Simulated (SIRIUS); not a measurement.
Set-up for a self-consistent single point of HfN (Fm-3m, 2 atoms in the cell; from Materials Project mp-2828, changed as shown).

```
HfN
1.0
    0.00000     2.22537     2.22537
    2.22537     0.00000     2.22537
    2.22537     2.22537     0.00000
Hf N
1 1
Direct
  0.00000   0.00000   0.00000
  0.50000   0.50000   0.50000
```

All values come from this method and carry its errors: PBEsol, FP-LAPW (LAPW with two local orbitals a valence shell; core below -3 Ha), all-electron full potential with ZORA scalar-relativistic valence and Dirac core run with SIRIUS 7.12.0.

SIRIUS settings:

- parameters.ngridk = 18 18 18
- basis = LAPW with two local orbitals a valence shell, core below -3 Ha
- unit_cell.atom_type_rmt = {Hf: 2.36, N: 1.77} bohr
- parameters.xc_functionals = [XC_GGA_X_PBE_SOL, XC_GGA_C_PBE_SOL]
- parameters.aw_cutoff = 7
- parameters.pw_cutoff = 20 1/bohr
- parameters.smearing = gaussian
- parameters.smearing_width = 0.00734986 Ha
- parameters.electronic_structure_method = full_potential_lapwlo
- parameters.lmax_apw = 8
- parameters.lmax_rho = 8
- parameters.lmax_pot = 8
- parameters.auto_rmt = 0
- parameters.num_fv_states = 20
- parameters.num_mag_dims = 0
- parameters.num_dft_iter = 100
- parameters.energy_tol = 1e-07 Ha
- parameters.density_tol = 1e-06
- mixer.type = broyden2
- mixer.beta = 0.4
- mixer.use_hartree = true

Results:

| Property | Value |
|---|---|
| Number of valence electrons | 31 |
| Number of bands | 20 |
| Number of k-points after the program's reduction | 195 |
| Size of the basis | 208 |
| Number of SCF iterations | 15 |
| FFT grid | 40 × 40 × 40 |
| Free energy E − TS | -412197.3741 eV |
| Fermi level (on the code's own zero) | 14.37 eV |

For comparison: a first run was changed to give this one (volume scaled by 0.96), and from it to this one the free energy goes up by 20.0 meV/atom.

The structure comes from a collection of computed structures, made at another level of theory; the collection holds predicted forms beside known ones. Values depend on the basis (sphere radii, cutoffs, local orbitals), which need not be converged.

Cost on one core: about 70 core-seconds (a rough figure).
